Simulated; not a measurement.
## Data sheet: ZrB₂ (DFT)

ZrB2:
```
CELL_PARAMETERS angstrom
     -1.71187     1.71187     3.13916
      1.71187    -1.71187     3.13916
      1.71187     1.71187    -3.13916
ATOMIC_POSITIONS crystal
  Zr 0.00000 0.00000 0.00000
  B  0.37581 0.37581 0.00000
  B  0.62419 0.62419 0.00000
```

Space group I4/mmm (No. 139), MoSi2 or CaC2 type; conventional cell a = b = 3.4237 Å, c = 6.2783 Å, α = β = γ = 90.00°.

Method: PBEsol (plane waves, PAW). The cell and atoms are relaxed at this level. Other levels are named where they apply.

Cell and energy:

- Volume per atom: 12.27 Å³
- Density: 5.09 g/cm³
- Formation energy from the elements (no fitted shifts): 8.2 kJ/mol of atoms

Electronic structure:

- Electronic character: metallic (no gap)
- Density of states at the Fermi level: 0.46 states/eV per atom (mean over ±0.08 eV)
- Gap with spin–orbit coupling: none (metallic)

Mechanics:

- Bulk modulus (Birch–Murnaghan fit): 150 GPa
- Pressure derivative B′: 3.7

Phonons:

- Highest zone-centre frequency: 1095 cm⁻¹
- Zone-centre stability: no imaginary mode at Γ

The cell is a constructed one: a structure type filled with these elements; neither database checked (COD, Materials Project) lists it. It is not the phase usual at ambient conditions (space group No. 191). Symmetry was held in the PBEsol relaxation. The run is not spin-polarised. As this level gives no gap, phonon frequencies hold no LO–TO term and depend on the k-mesh and smearing (Fermi–Dirac, 0.1 eV here). The references are the lowest solids computed at this level, not always the standard phases. Scalar-relativistic: spin–orbit coupling is off unless named, which matters more the heavier the elements.

Potentials: the earlier of the program's two PAW sets. The files were generated under PBE; for other functionals the program regenerates the frozen cores, and for LDA and PBEsol the local potential too.
